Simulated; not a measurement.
Starting cell, YN (rock salt):

```
CELL_PARAMETERS angstrom
      0.00000     4.85611     4.85611
      2.42806     2.42806     4.85611
      2.42806     2.42806     0.00000
ATOMIC_POSITIONS crystal
  Y  0.00000 0.50000 0.50000
  Y  0.50000 0.50000 0.50000
  N  0.00000 0.00000 0.00000
  N  0.50000 0.00000 0.00000
```

The atoms are displaced by Q × the pattern below (from a DFPT mode at X = (0.5, 0.5, 0.0), largest move 1; Q in Å), at fixed cell. (q is in reciprocal vectors of the primitive cell; the cell shown is doubled to hold the pattern.)

| atom | x | y | z |
|---|---|---|---|
| Y1 | 0.000 | 0.000 | 0.088 |
| Y2 | 0.000 | 0.000 | -0.088 |
| N3 | 0.000 | 0.000 | 1.000 |
| N4 | 0.000 | 0.000 | -1.000 |

The numbers are results of PBEsol (plane waves to 420 eV, PAW, scalar-relativistic), not measurements. k mesh 12×12×12 (Γ-centred), Fermi-Dirac smearing 0.05 eV. Energies are smeared free energies. The relaxation of YN began in Pnma and ended in this group. YN is run without spin polarisation. YN was relaxed with its symmetry unable to fall. ΔE is measured from the undisplaced structure.

Q: Estimate the ΔE (eV/cell) for Q (Å) = -0.180, -0.120, -0.030, 0.030, 0.060, 0.090, 0.120, 0.150.

A: 
```csv
Q (Å),ΔE (eV/cell)
-0.180,0.349
-0.120,0.154
-0.030,0.010
0.030,0.010
0.060,0.038
0.090,0.086
0.120,0.154
0.150,0.241
```

(A displaced cell: forces are minus the slopes of the energy, force constants its curvatures, and phonons follow from these.)
